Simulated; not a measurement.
ZnTe (zinc blende, F-43m) at seven volumes, DFT-PBE with PAW potentials, scaled uniformly. One row is withheld.

```csv
V (Å³/atom),P (GPa),gap on the k-mesh (eV)
26.837,5.09,1.53
27.722,3.10,1.37
28.607,?,?
29.492,0.00,1.08
30.377,-1.19,0.94
31.261,-2.20,0.82
32.146,-3.05,0.70
```

### Question
Fit the shown pressures and predict the withheld one.

### Answer
P = (3/2)B₀(x^(7/2) − x^(5/2))[1 + (3/4)(B′ − 4)(x − 1)] with x = (V₀/V)^(2/3). Least squares on the six rows gives V₀ = 29.494 Å³/atom, B₀ = 43.3 GPa, B′ = 4.65. At V = 28.607, x = 1.0206 and P = 1.42 GPa. The run itself gave 1.42 GPa.

### Question
Do the same for the gap.

### Answer
A parabola in y = ln(V/V₀) gives E_g = 1.08 + (-4.6)y + (2)y² eV; at y = -0.0305 that is 1.22 eV. The run gave 1.22 eV.

The PBE relaxation kept the symmetry of its start; of distortions, only those at the zone centre were tested. Scalar-relativistic: spin–orbit coupling is off unless named, which matters more the heavier the elements.

Potentials: the later of the program's two PAW sets.
